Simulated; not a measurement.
A plane-wave DFT run (scalar-relativistic PAW potentials unless the input names others): input and command.

```yaml
crystal:
  lattice:
    - [1.6463118, 0.0, 0.0]
    - [-0.8231559, 1.42574784, 0.0]
    - [0.0, 0.0, 5.14573144]
  atoms:
    - { symbol: Hg, position: [0.0, 0.0, 0.0] }
    - { symbol: Hg, position: [0.66666667, 0.33333333, 0.7309134] }
    - { symbol: Hg, position: [0.66666667, 0.33333333, 0.2690866] }
    - { symbol: Zn, position: [0.0, 0.0, 0.5] }
basis:
  ecutwfc: 420
kpoints:
  mp_grid: { grid: [15, 15, 6] }
hamiltonian:
  xc: pbe
scf:
  occupations: { method: gaussian, width: 0.1 }
  max_iter: 100
output:
  forces: true
  eigenvalues: true
  stress: true
```

```bash
dft run input.yaml --threads 1 --pin off --max-ram 1331MiB --backend cpu --events-out ev --progress --plain --runs-dir out
```

Abridged log:
```
Basis set: ecut = 420 eV, 227 PW (Γ), exchange–correlation on 24×24×72 points (8 copies of the dense FFT grid, shifted against one another)
Bands: 44, of which v1, the nominal top of the filled ones, is band 36 counted from 1 (35 counted from 0)
Symmetry: 12 space group operations
k-points: 108 of 1350 (time reversal used)
SCF iter   1: F=—  HF=-48189.082304 eV  |F-HF|=—  |Δ(HF+E_count)|=         —  Δρ=9.50e0  dr2=3.20e4  ethr=1.77e-3  ⟨swp⟩=93.0  Hψ=215433  notcnv=104  defer=1678
SCF iter   2: F=—  HF=-48171.951898 eV  |F-HF|=—  |Δ(HF+E_count)|=    1.71e1  Δρ=1.01e1  dr2=2.26e4  ethr=1.77e-3  ⟨swp⟩=43.9  Hψ=153798  notcnv=32  defer=764
SCF iter   3: F=—  HF=-44190.801878 eV  |F-HF|=—  |Δ(HF+E_count)|=    3.98e3  Δρ=3.84e0  dr2=2.70e3  ethr=1.77e-3  ⟨swp⟩=16.4  Hψ=53253  notcnv=0  defer=292
SCF iter   4: F=—  HF=-44153.531115 eV  |F-HF|=—  |Δ(HF+E_count)|=    3.73e1  Δρ=8.45e-1  dr2=2.38e2  ethr=1.77e-3  ⟨swp⟩=12.7  Hψ=41178  notcnv=0  defer=208
SCF iter   5: F=—  HF=-44279.627557 eV  |F-HF|=—  |Δ(HF+E_count)|=    1.26e2  Δρ=1.35e0  dr2=2.85e2  ethr=1.77e-3  ⟨swp⟩=12.1  Hψ=27632  notcnv=0  defer=226
SCF iter   6: F=—  HF=-44161.900387 eV  |F-HF|=—  |Δ(HF+E_count)|=    1.18e2  Δρ=5.13e-1  dr2=3.90e1  ethr=1.77e-3  ⟨swp⟩=11.1  Hψ=27210  notcnv=0  defer=221
SCF iter   7: F=—  HF=-44153.475475 eV  |F-HF|=—  |Δ(HF+E_count)|=    8.42e0  Δρ=7.19e-2  dr2=2.37e-1  ethr=1.77e-3  ⟨swp⟩=10.1  Hψ=18519  notcnv=0  defer=220
SCF iter   8: F=—  HF=-44153.544051 eV  |F-HF|=—  |Δ(HF+E_count)|=   6.86e-2  Δρ=1.32e-2  dr2=7.93e-3  ethr=3.29e-4  ⟨swp⟩=6.2  Hψ=14266  notcnv=0  defer=187
SCF iter   9: F=—  HF=-44153.531406 eV  |F-HF|=—  |Δ(HF+E_count)|=   1.26e-2  Δρ=5.07e-3  dr2=5.45e-3  ethr=1.10e-5  ⟨swp⟩=5.7  Hψ=15436  notcnv=0  defer=169
SCF iter  10: F=—  HF=-44153.530398 eV  |F-HF|=—  |Δ(HF+E_count)|=   1.01e-3  Δρ=1.84e-3  dr2=5.37e-4  ethr=7.57e-6  ⟨swp⟩=2.7  Hψ=7751  notcnv=0  defer=166
SCF iter  11: F=—  HF=-44153.530357 eV  |F-HF|=—  |Δ(HF+E_count)|=   4.10e-5  Δρ=2.66e-4  dr2=1.08e-5  ethr=7.46e-7  ⟨swp⟩=3.9  Hψ=9241  notcnv=0  defer=163
SCF iter  12: F=—  HF=-44153.530426 eV  |F-HF|=—  |Δ(HF+E_count)|=   6.91e-5  Δρ=4.09e-5  dr2=9.26e-8  ethr=1.39e-10  ⟨swp⟩=33.1  Hψ=78777  notcnv=0
SCF iter  13: F=-44153.530426 eV  HF=-44153.530426 eV  |F-HF|=5.54e-9  |Δ(HF+E_count)|=   5.48e-8  Δρ=7.63e-6  dr2=3.37e-9  ethr=1.29e-10  ⟨swp⟩=9.8  Hψ=27727  notcnv=0
SCF 1 converged in 13 iterations: F = -44153.530426 eV  dr2 = 3.37e-9
SCF converged after 13 iterations
Free energy (F): -44153.530426 eV
Harris-Foulkes:  -44153.530426 eV  (|F-HF|=5.54e-9)
Internal energy: -44153.526759 eV  (E = F + TS)
E sigma→0 (E₀):  -44153.528592 eV
Entropy (-TS):   -0.003667 eV (-0.917 meV/atom)
Fermi energy:    129.477885 eV
--- Forces (eV/Å), atoms counted from 1 ---
  atom   1  Hg     0.00000000     0.00000000     0.00000000
  atom   2  Hg     0.00000000     0.00000000   -14.59471991
  atom   3  Hg     0.00000000     0.00000000    14.59471991
  atom   4  Zn     0.00000000     0.00000000     0.00000000
--- Stress (GPa, compression-positive) ---
    15476.921008       0.000000       0.000000
        0.000000   15476.921008       0.000000
        0.000000       0.000000   15142.863585
  P = ⅓ Tr σ = 15365.5685 GPa (153655.685 kbar)
```

**Question.** The run was meant for a cell not far from equilibrium. What is wrong with this input?

**Answer.** The fault is a lattice far too small (lattice vectors times 0.529). Setting it back cures it. The run converged all the same, with an energy at zero smearing 151.3 eV/atom above the reference's, pressure 15365.57 GPa, largest force 14.595 eV/Å, no gap on the mesh, so convergence alone doesn't show that an input is right. A reference run of the cell with lattice vectors 3.1111 0.0000 0.0000; -1.5555 2.6943 0.0000; 0.0000 0.0000 9.7240 Å and the atoms in their places converged with pressure 6.89 GPa, largest force 0.093 eV/Å, no gap on the mesh.

Timing: of two timed runs behind this (inputs of 4 atoms), the shorter needed 10 s of wall time and the longer 19 s, on one thread (processor not recorded). Of these: PBE single point, 10 s. The program was a development build.
